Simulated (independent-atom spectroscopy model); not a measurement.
**EuGa₂Sb₂: electron backscattering and penetration**

Material: EuGa₂Sb₂, density 6.664 g/cm³ (from a DFT-relaxed cell). Monte Carlo simulation with 6000 electron tracks, free-atom Dirac elastic cross sections and the Joy-Luo stopping power; no straggling, secondaries or channelling.

Input settings:

```yaml
task: "sem"
elements: ["Eu", "Ga", "Sb"]
counts: [1, 2, 2]
density: 6.664   # g/cm^3
beam_energy: [2, 3, 25]   # keV
tilt: 60   # deg
```

Beam tilt 60° from the normal.

```csv
beam (keV),backscatter coefficient,mean exit energy / beam energy,depth holding 99 % of tracks (nm),median deposition depth (nm),radius holding 90 % of exits (nm)
2,0.55,0.75,41,8.6,24
3,0.55,0.76,71,16,42
25,0.59,0.81,1800,500,1000
```

Run: 0.76 s of CPU time on 1 thread of Intel(R) Xeon(R) Processor @ 2.60GHz (shared host), peak memory 0.87 GiB.
